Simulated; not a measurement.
The relaxed structure here is a generated cell of Si: the first start was made by placing the elements on the sites of a structure type, and the end was not matched to a known phase here, so it may be hypothetical. Known forms of Si include space group No. 227.

A relaxed structure of Si. Space group P6₃/mmc (No. 194), AFLOW prototype A_hP6_194_h (as in C). Computed with r2SCAN (plane waves to 500 eV, PAW, scalar-relativistic).

Space group P6₃/mmc (No. 194); a = 6.8844 Å, b = 6.8844 Å, c = 3.8978 Å, α = 90.00°, β = 90.00°, γ = 120.00°

| atom | site | symmetry | x | y | z |
|---|---|---|---|---|---|
| Si | 6h | mm2 | 0.1055 | 0.5528 | 0.2500 |

```yaml
volume_per_atom: 26.66 Å³
band_gap: 0.25 eV, direct at Γ (no spin-orbit coupling)
shortest_distances: Si–Si 2.32 Å
k-mesh: 6×6×9
```

Band energies at high-symmetry points (eV from the VBM; labels of this space group; no spin-orbit coupling), from −5 eV up to 1.1 eV:

| point | energies |
|---|---|
| Γ | -4.83 -4.83 -3.98 -3.76 -1.81 -1.81 0.00 0.00 0.25 0.95 |
| M | -3.65 -3.54 -3.32 -2.77 -2.76 -1.83 -1.24 0.80 |
| K | -3.55 -3.06 -3.06 -2.90 -2.53 -2.53 -1.84 |
| A | -2.49 -2.49 -2.49 -2.49 |
| L | -4.71 -4.71 -2.74 -2.74 -1.95 -1.95 0.49 0.49 |
| H | -4.47 -4.47 -2.90 -2.90 -2.00 -2.00 0.97 0.97 |

No spin polarisation in the result.

The run could not lose the symmetry of its start, so the end can be a saddle point.
